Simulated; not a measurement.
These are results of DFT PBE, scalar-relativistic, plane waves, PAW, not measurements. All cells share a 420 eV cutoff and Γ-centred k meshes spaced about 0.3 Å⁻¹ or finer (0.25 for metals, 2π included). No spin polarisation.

A search for Hf₂Cl₅ relaxed 21 candidates briefly (structure types from databases with the species swapped, cells proposed by chemical analogy and random cells on Wyckoff sites, of up to 14 atoms) and refined the best few, then tested the leader with random kicks and phonons.

Formation energies are uncorrected and refer to the elements' standard structures at the same level (Cl₂ as a molecule).

Task: What is the best cell found for Hf₂Cl₅?

Result: Space group C2/m (No. 12), monoclinic, a = 7.430 Å, b = 13.624 Å, c = 4.349 Å, β = 107.0°. Around Hf lie 7 Cl at 2.56–2.66 Å and 2 Hf at 2.95 Å; around Cl on a site of symmetry 2/m lie 2 Hf at 2.56 Å; Cl on a site of symmetry 1 has 3 Hf at 2.60–2.66 Å and 3 Cl at 3.07–3.11 Å. It came from a cell built on the sites of a database cell of Rb2Te5 (C2/m). The next of the refined candidates lies 27 meV/atom higher. Its energy over the elements is −1.45 eV/atom, and it has no gap on the mesh. Its phonons show no mode under −5 cm⁻¹ on the q points computed, but dip to 22i cm⁻¹ between them, so its stability is open. With its atoms moved at random it came back.

```yaml
crystal:
  lattice:
    - [3.71508, -6.81190, 0.00000]
    - [3.71508, 6.81190, 0.00000]
    - [-1.27033, 0.00000, 4.15910]
  atoms:
    - { symbol: Hf, position: [0.36005, 0.36005, 0.18012] }
    - { symbol: Hf, position: [0.63995, 0.63995, 0.81988] }
    - { symbol: Cl, position: [0.00000, 0.00000, 0.00000] }
    - { symbol: Cl, position: [0.54346, 0.76873, 0.32787] }
    - { symbol: Cl, position: [0.23127, 0.45654, 0.67213] }
    - { symbol: Cl, position: [0.45654, 0.23127, 0.67213] }
    - { symbol: Cl, position: [0.76873, 0.54346, 0.32787] }
```

It is the lowest that this search found, not a proven ground state; larger cells weren't tried, and a mixture of other phases may lie lower. Weakly bound directions are ill-defined at this level, which has no dispersion term. These runs have no spin–orbit coupling, which can matter for Hf. An odd number of electrons in the primitive cell allows no gap without spin; a larger cell or a magnetic state could open one. The runs of the search kept here took about 200 CPU minutes on Arm Neoverse V2, a shared host. Some structure types and database cells were kept out of the candidates from the start, so a known form may be missing.
